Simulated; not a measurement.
Relaxed ZrS2 (CdI2 type):

```yaml
crystal:
  lattice:
    - [3.63477, 0.00000, 0.00000]
    - [-1.81739, 3.14780, 0.00000]
    - [0.00000, 0.00000, 5.72022]
  atoms:
    - { symbol: Zr, position: [0.00000, 0.00000, 0.00000] }
    - { symbol: S, position: [0.33333, 0.66667, 0.25532] }
    - { symbol: S, position: [0.66667, 0.33333, 0.74468] }
```

In this cell atom 1 (Zr, nearest neighbour S at 2.557 Å; its periodic images, 3.6 Å or more away, move with it) is moved by s along Cartesian [110], unit vector (0.707, 0.707, 0.000); all other atoms and the cell stay fixed.

Computed with PBE-D3(BJ) (plane waves to 420 eV, PAW, scalar-relativistic). k mesh 8×8×5 (Γ-centred), Fermi-Dirac smearing 0.05 eV. Energies are smeared free energies. ZrS2 is run without spin polarisation. ZrS2 was relaxed with its symmetry unable to fall. The zero of ΔE is the undisplaced structure.

| s (Å) | ΔE (meV/cell) |
|---|---|
| -0.260 | 152.3 |
| -0.208 | 89.4 |
| -0.156 | withheld |
| -0.104 | 19.2 |
| -0.052 | 4.6 |
| 0.000 | 0.0 |
| 0.052 | 4.6 |
| 0.104 | 19.2 |
| 0.156 | withheld |
| 0.208 | 89.4 |
| 0.260 | 152.3 |

**Question.** Fit an even polynomial form (powers 2, 4, 6) to the given rows and predict ΔE at s = -0.156.

**Answer.** Least squares on the 9 given rows: ΔE = (1668)·s² + (10190)·s⁴ + (-22750)·s⁶, in meV/cell with s in Å; root-mean-square residual 0.01 meV/cell. At -0.156 the fit gives 46.3 meV/cell; the calculation gives 46.4 meV/cell, so the interpolation is off by -0.1 (-0.2 %). The quadratic term alone would give 40.6 meV/cell.

(For displaced atoms, the force is minus the slope of the energy, and its curvature is a force constant, which sets phonon frequencies.)
